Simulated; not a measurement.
**Cs3Tl2Cl9: gradients before and after relaxing the atoms**

Start: an entry of the Crystallography Open Database (COD).

Space group R-3c:H (No. 167); a = 12.8118, c = 18.2636 Å, γ = 120.00°.

```
site  Wyckoff  site symmetry       x       y       z
  Cs      18e             .2  0.0000  0.6667  0.4167
  Tl      12c             3.  0.0000  0.0000  0.8500
Cl11      18e             .2  0.1667  0.0000  0.7500
Cl17      36f              1  0.5000  0.8333  0.5833
```

One atom of each set is listed; the run and its k-mesh use a cell of 28 atoms with edges of 9.58, 9.58, 9.58 Å.

Level of theory: DFT, PBE, plane waves and PAW, scalar-relativistic, 420 eV cutoff, Γ-centred 3×3×3 k-points, Fermi–Dirac smearing 0.02 eV.

The largest force at the start is 0.69 eV/Å. Relaxing the ions at fixed cell moves them by 0.155 Å at most (atom 26, Cl) and 0.118 Å rms.

```
site  moved (Å)         first shell before          first shell after  V_zz before (10²¹ V/m²)  η before
  Cs      0.061       12 Cl at 3.70–3.72 Å       12 Cl at 3.62–3.76 Å                     1.38      0.09
  Tl      0.048        6 Cl at 2.46–2.81 Å        6 Cl at 2.52–2.76 Å                    14.21      0.00
Cl11      0.109  2 Tl at 2.81 Å, angle 81°  2 Tl at 2.76 Å, angle 86°                    -9.78      0.34
Cl17      0.155             1 Tl at 2.46 Å             1 Tl at 2.52 Å                    18.29      0.10
```

Q: How do the gradients change?

A: 

```csv
site,V_zz after,η after,change of V_zz
Cs,1.23,0.02,-0.15
Tl,11.51,0.00,-2.70
Cl11,-10.20,0.15,-0.42
Cl17,18.52,0.08,+0.23
```

The largest change of V_zz is on Tl, from 14.21 to 11.51. In per cent, |V_zz| changes by -11 on Cs, -19 on Tl, +1 to +4 on Cl (all sites that start above 0.5). On Cl11 V_xx and V_yy change places (or their axes turn by over 50°), so the two values of η hide a larger change.

Spin–orbit coupling is left out, which by the program's warning shifts gradients at and beside heavy atoms such as Tl by some per cent, and by up to a factor of two.

Of two timed runs behind this (inputs of 28 atoms), the shorter took 33 s of wall time and the longer 1.8 min, on 2 threads of Arm Neoverse V2. Launch command: `dft run input.yaml --threads 2 --pin off --max-ram 5120MiB --backend cpu --events-out ev --progress --plain --runs-dir out`. The hosts were shared with other jobs. The program was a development build.
